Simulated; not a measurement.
ZrMo (CsCl type, Pm-3m), PBEsol in a plane-wave PAW code, all energies at zero smearing, with the estimated change up to a 700 eV cutoff added, with one set of potentials and settings (totals compare only within such a set). Cell of 2 atoms (1 Mo, 1 Zr): -9026.024 eV.

```csv
element,reference phase,E (eV/atom)
Mo,"Im-3m, 1 atoms in the cell",-4897.5018
Zr,"Cmmm, 3 atoms in the cell",-4128.6684
```

Formation energy per atom, worked out: (-9026.024 − 1×(-4897.5018) − 1×(-4128.6684))/2 = 0.073 eV/atom (7 kJ per mol of atoms), at 0 K, without zero-point energy or fitted corrections.

The start of the workflow was typed in or built on a structure type; neither database checked (COD, Materials Project) lists it. Its standing as an ambient phase is unchecked. Symmetry was held in the PBEsol relaxation; of distortions, only those at the zone centre were tested. No spin polarisation was allowed. The references are the lowest solids computed at this level, not always the standard phases.

Potentials: the earlier of the program's two PAW sets. The files were generated under PBE; for other functionals the program regenerates the frozen cores, and for LDA and PBEsol the local potential too.
